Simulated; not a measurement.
Polymorphs of Y, each relaxed with r²SCAN in a plane-wave PAW code:

A: 9R (Sm type) (R-3m)
a = 3.636 Å, b = 3.636 Å, c = 26.291 Å, α = 90.00°, β = 90.00°, γ = 120.00°

```json
[
 {"atom": "Y", "site": "3a", "symmetry": "-3m", "x": "0.0000", "y": "0.0000", "z": "0.0000"},
 {"atom": "Y", "site": "6c", "symmetry": "3m", "x": "0.0000", "y": "0.0000", "z": "0.2224"}
]
```

B: bcc (W type) (Im-3m)
a = b = c = 4.066 Å, α = β = γ = 90.00°

```json
[
 {"atom": "Y", "site": "2a", "symmetry": "m-3m", "x": "0.0000", "y": "0.0000", "z": "0.0000"}
]
```

C: diamond (Fd-3m)
a = 6.9131 Å, b = 6.9131 Å, c = 6.9131 Å, α = 90.00°, β = 90.00°, γ = 90.00°

```tsv
atom	site	symmetry	x	y	z
Y	8b	-43m	0.5000	0.5000	0.5000
```

Q: Put the candidates in order of energy per atom at 0 K, lowest first, for r²SCAN.

A: A (+0 meV/atom), B (+135 meV/atom), C (+2161 meV/atom)

Spin orders computed, not proven ground states: A antiferromagnetic. Real yttrium metal is a paramagnet without magnetic order; the moments in A come from r²SCAN. B and C ran without spin polarisation, so their energies above A also hold what A gains from its moments. Typed or built starts, not in the databases checked: B; C. Not the usual ambient phase: A; B; C. Unstable at this level: C. All cells were relaxed under the symmetry of their starts (and spin orders); stability against distortions was not tested throughout. Cells of antiferromagnets are given as chemical subcells. Rows with no word on spin ran without spin polarisation. Spin–orbit coupling is left out wherever it is not named.

Energies hold the estimated change up to a 700 eV cutoff; steps of a few meV lie near the error of the meshes.

Potentials: the later of the program's two PAW sets.
